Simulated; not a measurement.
The computed numbers are results of PBE+U (U_eff = 4 eV on X's open shell), scalar-relativistic (collinear spin) in a plane-wave PAW code at 420 eV, 8×8×6 k-mesh, Gaussian smearing of 0.05 eV; PAW files: the program's generated set soft_2.

The calculation on XSb, where X is one element, gave:

```json
{"Space group": "Cmcm (No. 63)", "Conventional cell": "a = 4.196 Å, b = 11.944 Å, c = 4.820 Å, α = 90.00°, β = 90.00°, γ = 90.00°", "Volume": "30.19 Å³/atom", "Band gap": "zero (metallic)", "Density of states at the Fermi level": "about 0.2 states/(eV·atom)", "Magnetic state": "ferromagnetic", "Site spin moments": "X 6.94; Sb -0.14 μB", "Spin moment of the cell": "14.04 μB", "Bader charges": "X 1.28; Sb -1.28 e", "f electrons (orthogonalised atomic orbitals)": "X 7.07"}
```

Sites: X on 4c, Sb on 4c.

Question: Which element is X?
A. Ra
B. Cm
C. Pa
D. Ac

Answer: B. X is Cm, so the compound is CmSb.

This is a trial structure: such lanthanide and actinide compounds mostly take the rock-salt structure.

For elements this heavy, spin–orbit coupling would shift levels and gaps; it isn't included here. The run wasn't fully tested for a lower electronic state. Site moments are of spin, integrated over atomic spheres.

The run behind this (4 atoms in its input, 3 SCF iterations) took 2.8 min of wall time on 2 threads (processor not recorded). The program was a development build.
